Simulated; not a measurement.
PbS:
```cif
data_PbS
_chemical_formula_sum 'S1 Pb1'
_space_group_name_H-M_alt 'P 1'
_space_group_IT_number 1
_cell_length_a 4.66790
_cell_length_b 4.66790
_cell_length_c 4.66790
_cell_angle_alpha 60.000
_cell_angle_beta 60.000
_cell_angle_gamma 60.000
loop_
_space_group_symop_operation_xyz
  'x, y, z'
loop_
_atom_site_label
_atom_site_type_symbol
_atom_site_fract_x
_atom_site_fract_y
_atom_site_fract_z
_atom_site_occupancy
S1 S 0.75000 0.75000 0.75000 1
Pb1 Pb 0.00000 0.00000 0.00000 1
```

This is the r²SCAN-relaxed structure.

All from plane-wave PAW r²SCAN, unless another level is named. Give the static dielectric constant ε0 (ions relaxed, cell fixed).

11.4.

Next, the Born charges (a third of the trace)?

S -2.44, Pb +2.44 e.

What about the electronic dielectric constant ε∞ (DFPT)?

6.51.

What about the largest static χ(2) component?

74 pm/V.

Space group F-43m (zinc blende). The cell is a constructed one: a structure type filled with these elements; neither database checked (COD, Materials Project) lists it. It is not the phase usual at ambient conditions (space group No. 225). Symmetry was held in the r²SCAN relaxation. At this level the phase is dynamically unstable (imaginary phonons). Spin–orbit coupling is left out wherever it is not named.

Potentials: the later of the program's two PAW sets.
